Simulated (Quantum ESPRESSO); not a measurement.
**Electric field gradients in B**

```
CELL_PARAMETERS angstrom
      5.03164     0.00000     0.00000
      0.00000     5.59965     0.00000
      0.00000     0.00000     6.93885
ATOMIC_POSITIONS crystal
  B  0.65313 0.90710 0.29188
  B  0.34687 0.09290 0.70812
  B  0.34687 0.09290 0.29188
  B  0.65313 0.90710 0.70812
  B  0.15313 0.59290 0.20812
  B  0.84687 0.40710 0.79188
  B  0.84687 0.40710 0.20812
  B  0.15313 0.59290 0.79188
  B  0.14799 0.77096 0.00000
  B  0.85201 0.22904 0.00000
  B  0.64799 0.72904 0.50000
  B  0.35201 0.27096 0.50000
  B  0.83580 0.99229 0.50000
  B  0.16420 0.00771 0.50000
  B  0.33580 0.50771 0.00000
  B  0.66420 0.49229 0.00000
  B  0.33933 0.78075 0.37467
  B  0.66067 0.21925 0.62533
  B  0.66067 0.21925 0.37467
  B  0.33933 0.78075 0.62533
  B  0.83933 0.71925 0.12533
  B  0.16067 0.28075 0.87467
  B  0.16067 0.28075 0.12533
  B  0.83933 0.71925 0.87467
  B  0.16993 0.51953 0.50000
  B  0.83007 0.48047 0.50000
  B  0.66993 0.98047 0.00000
  B  0.33007 0.01953 0.00000
```
The cell comes from the Materials Project (a computed structure). It is B in Pnnm; whether this form has been observed was not checked. Stability against distortions was not tested. Forces on the atoms reach 0.13 eV/Å at this level.

Convention: |Vzz| is the largest principal value, η_Q = (Vxx − Vyy)/Vzz, |C_Q| = |eQVzz/h|. Cores are frozen. Against all-electron runs on small test molecules, this scheme's |Vzz| missed by +19 % on B. The structure is static (0 K, no zero-point motion).

Quadrupole moments taken as inputs (sizes, barn, from the tables of PySCF and pymatgen): ¹¹B 0.0406.

What do the calculations give at each independent site (field gradients by PBE PAW (JTH datasets; density from pw.x of a modified build of Quantum ESPRESSO, gradients reconstructed from it by a script), 20 Ha, k-mesh 5×4×4 through Γ)?


```json
[
 {"site": "B1 (atoms 1, 2, 3, 4, 5, 6, …)", "site symmetry": "1", "Vzz (10²¹ V/m²)": "-0.37", "η_Q": "0.44", "∣C_Q∣ (MHz)": "0.36 (¹¹B)"},
 {"site": "B2 (atoms 9, 10, 11, 12)", "site symmetry": "m", "Vzz (10²¹ V/m²)": "-1.78", "η_Q": "0.06", "∣C_Q∣ (MHz)": "1.75 (¹¹B)"},
 {"site": "B3 (atoms 13, 14, 15, 16)", "site symmetry": "m", "Vzz (10²¹ V/m²)": "-1.75", "η_Q": "0.00", "∣C_Q∣ (MHz)": "1.72 (¹¹B)"},
 {"site": "B4 (atoms 17, 18, 19, 20, 21, 22, …)", "site symmetry": "1", "Vzz (10²¹ V/m²)": "-0.44", "η_Q": "0.70", "∣C_Q∣ (MHz)": "0.44 (¹¹B)"},
 {"site": "B5 (atoms 25, 26, 27, 28)", "site symmetry": "m", "Vzz (10²¹ V/m²)": "-3.24", "η_Q": "0.66", "∣C_Q∣ (MHz)": "3.18 (¹¹B)"}
]
```
